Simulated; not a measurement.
# Sn started on a Ga site next to a Ga vacancy in wurtzite GaN, 95 atoms, charge 0

Computed with DFT, PBEsol, PAW, plane waves.

Command:

```sh
dft run in.yaml --threads 4 --pin off --max-ram 61750MiB --runs-dir r --events-out ev --progress --plain --backend cuda --devices 0, --max-vram 37GiB
```

The input less its lattice and atoms:

```yaml
crystal:
  symmetry: { detect: false }
kpoints:
  mp_grid: { grid: [1, 1, 1], shift: [0.25, 0.25, 0.25] }
hamiltonian:
  xc: pbesol
scf:
  occupations: { method: fermi_dirac, width: 0.01 }
relax:
  f_tol: 0.03
  max_steps: 80
  escape_saddle: false
  adjacent_minimum: "off"
output:
  forces: true
  eigenvalues: true
  populations: true
  write_density: true
  write_potential: true
  elf: true
  volumetric_format: npy
```

Start:

```
Ga N Sn
1.0
     9.54824    0.00000    0.00000
     0.00000   11.02535    0.00000
     0.00000    0.00000   10.37124
Ga N Sn
46 48 1
Direct
  0.16414 0.08325 0.24867
  0.16864 0.08085 0.74848
  0.00020 0.33076 0.25320
  0.99936 0.33368 0.74870
  0.50360 0.08371 0.24887
  0.49658 0.08394 0.74660
  0.33350 0.32965 0.75131
  0.16521 0.58694 0.25027
  0.16586 0.58545 0.74706
  0.99878 0.83653 0.24692
  0.99753 0.83503 0.75273
  0.83177 0.08469 0.24958
  0.83146 0.08323 0.74758
  0.66945 0.33503 0.24508
  0.66589 0.33232 0.74958
  0.50159 0.58677 0.25268
  0.49931 0.58341 0.75028
  0.33786 0.83030 0.24881
  0.33554 0.83081 0.75002
  0.83012 0.58516 0.24997
  0.83400 0.58742 0.75308
  0.66321 0.83136 0.24712
  0.66717 0.83208 0.74865
  0.99267 0.16561 0.50019
  0.99825 0.16725 0.99764
  0.33681 0.16832 0.50045
  0.33351 0.16786 0.00010
  0.16177 0.41547 0.49945
  0.16827 0.41653 0.99943
  0.00193 0.66550 0.50018
  0.99893 0.66582 0.99994
  0.66718 0.16620 0.49844
  0.66744 0.16279 0.99963
  0.49939 0.41855 0.00036
  0.33206 0.66310 0.50286
  0.33622 0.66226 0.99824
  0.16708 0.91424 0.49898
  0.16149 0.91814 0.99642
  0.83152 0.41802 0.49957
  0.83132 0.41566 0.99996
  0.67050 0.66653 0.49968
  0.66555 0.66404 0.99957
  0.49954 0.91538 0.49961
  0.49960 0.91862 0.99935
  0.83352 0.92019 0.50005
  0.83408 0.92111 0.00120
  0.99680 0.16660 0.18625
  0.00138 0.16700 0.68806
  0.33522 0.16603 0.19148
  0.33218 0.16831 0.68691
  0.16229 0.41751 0.18713
  0.16479 0.41582 0.68797
  0.99589 0.66668 0.19036
  0.00292 0.66766 0.68536
  0.66570 0.16653 0.18519
  0.66854 0.16739 0.68509
  0.50252 0.41705 0.18818
  0.49946 0.41812 0.69153
  0.33475 0.66750 0.18946
  0.33153 0.66900 0.68745
  0.16404 0.91634 0.18652
  0.16286 0.91498 0.68980
  0.82898 0.41857 0.18958
  0.83604 0.41654 0.68749
  0.66818 0.66807 0.18759
  0.67081 0.66680 0.69062
  0.50189 0.91465 0.18920
  0.49831 0.91583 0.68583
  0.83453 0.91537 0.18685
  0.83468 0.91675 0.69173
  0.16737 0.07880 0.44170
  0.16579 0.08494 0.94220
  0.00099 0.33344 0.43576
  0.00063 0.33433 0.93792
  0.49763 0.08415 0.43646
  0.49808 0.08371 0.93633
  0.33168 0.33501 0.43918
  0.33164 0.33476 0.93674
  0.16925 0.58560 0.43463
  0.16624 0.58683 0.93821
  0.99780 0.83302 0.43833
  0.99984 0.83249 0.93748
  0.83549 0.08319 0.43850
  0.83196 0.08409 0.93912
  0.66362 0.33317 0.44020
  0.66634 0.33150 0.93966
  0.50036 0.58357 0.43935
  0.49992 0.58343 0.93646
  0.33367 0.83471 0.43886
  0.33042 0.83551 0.94015
  0.83571 0.58380 0.43858
  0.83242 0.58521 0.93726
  0.66612 0.83422 0.43822
  0.66696 0.83148 0.93800
  0.50165 0.41999 0.50175
```

Steps:

```csv
step,energy less the first (eV),largest force component (eV/Å)
start,0.000,3.159
1,-1.886,0.850
2,-2.343,0.234
3,-2.361,0.007
```

End:

```xyz
95
Lattice="9.5482 0.0000 0.0000 0.0000 11.0254 0.0000 0.0000 0.0000 10.3712" Properties=species:S:1:pos:R:3 pbc="T T T"
Ga    1.5923    0.9348    2.5936
Ga    1.5817    0.9156    7.7768
Ga    0.0316    3.6503    2.6052
Ga    9.5410    3.6723    7.7764
Ga    4.7584    0.9511    2.5977
Ga    4.7640    0.9199    7.7780
Ga    3.1514    3.6642    7.7804
Ga    1.6161    6.4187    2.5977
Ga    1.5857    6.4357    7.7764
Ga    9.5459    9.1884    2.5954
Ga    9.5448    9.1860    7.7825
Ga    7.9601    0.9142    2.5903
Ga    7.9564    0.9177    7.7829
Ga    6.3760    3.6436    2.5529
Ga    6.3782    3.6649    7.8038
Ga    4.7906    6.4649    2.5400
Ga    4.7723    6.4593    7.8036
Ga    3.1823    9.2083    2.5851
Ga    3.1780    9.1978    7.7820
Ga    7.9664    6.4289    2.5858
Ga    7.9563    6.4344    7.7828
Ga    6.3767    9.2116    2.5955
Ga    6.3617    9.1978    7.7825
Ga    9.5444    1.8327    5.1871
Ga    9.5439    1.8390   10.3675
Ga    3.1506    1.8213    5.1681
Ga    3.1728    1.8441    0.0113
Ga    1.5665    4.5852    5.1726
Ga    1.5835    4.5941    0.0009
Ga    9.5475    7.3480    5.1835
Ga    0.0057    7.3473    0.0050
Ga    6.3769    1.7910    5.1935
Ga    6.3610    1.8292   10.3675
Ga    4.7626    4.5916    0.0341
Ga    3.1538    7.3937    5.1880
Ga    3.1756    7.3619   10.3655
Ga    1.5766   10.1065    5.1855
Ga    1.5872   10.1184    0.0024
Ga    7.9821    4.5991    5.1921
Ga    7.9596    4.5934   10.3681
Ga    6.3906    7.3885    5.1916
Ga    6.3708    7.3583    0.0010
Ga    4.7691   10.1152    5.1846
Ga    4.7705   10.1208    0.0065
Ga    7.9644   10.1060    5.1917
Ga    7.9572   10.1056   10.3702
N     9.5389    1.8318    1.9498
N     9.5403    1.8365    7.1331
N     3.1700    1.6700    1.8858
N     3.1746    1.8258    7.1455
N     1.4165    4.6817    1.8812
N     1.5719    4.6045    7.1444
N     0.0030    7.3541    1.9563
N     9.5420    7.3521    7.1340
N     6.3715    1.8182    1.9465
N     6.3626    1.8376    7.1382
N     4.9468    4.6885    1.9267
N     4.7787    4.6036    7.1991
N     3.1834    7.3683    1.9468
N     3.1818    7.3565    7.1348
N     1.5779   10.0964    1.9523
N     1.5843   10.1022    7.1364
N     7.9711    4.5947    1.9460
N     7.9478    4.5977    7.1373
N     6.4031    7.3942    1.9502
N     6.3657    7.3561    7.1393
N     4.7817   10.1123    1.9583
N     4.7714   10.1069    7.1355
N     7.9643   10.1123    1.9494
N     7.9557   10.1074    7.1411
N     1.5652    0.8999    4.5430
N     1.5767    0.9212    9.7185
N     9.5306    3.6651    4.5469
N     9.5357    3.6684    9.7151
N     4.7694    0.9236    4.5503
N     4.7718    0.9236    9.7207
N     3.0625    3.6102    4.5796
N     3.1753    3.6799    9.7328
N     1.5922    6.4357    4.5489
N     1.5928    6.4424    9.7183
N     9.5403    9.1789    4.5458
N     9.5467    9.1857    9.7322
N     7.9618    0.9059    4.5424
N     7.9527    0.9153    9.7300
N     6.4406    3.6216    4.5138
N     6.3643    3.6700    9.7392
N     4.7746    6.5368    4.5085
N     4.7710    6.4423    9.7408
N     3.1739    9.2102    4.5395
N     3.1794    9.2002    9.7315
N     7.9499    6.4289    4.5430
N     7.9574    6.4330    9.7316
N     6.3678    9.2081    4.5477
N     6.3605    9.1949    9.7304
Sn    4.7150    4.5681    5.1018
```

The calculation finished and met its thresholds.

Time: 44 s of wall time on one NVIDIA H100 with 4 processor threads, on a host shared with other runs; peak host memory 1.5 GiB.

Problem. How much energy did the relaxation gain, and which atom moved most?

Solution. 2.36 eV in 3 steps, from a start with small random displacements; atom 49 (N) moved 0.19 Å, the median atom 0.04 Å (drift of the whole cell removed).

The run had no spin, and a state with a moment may lie lower. The one k point has no symmetry partners, which can distort the end along one axis.
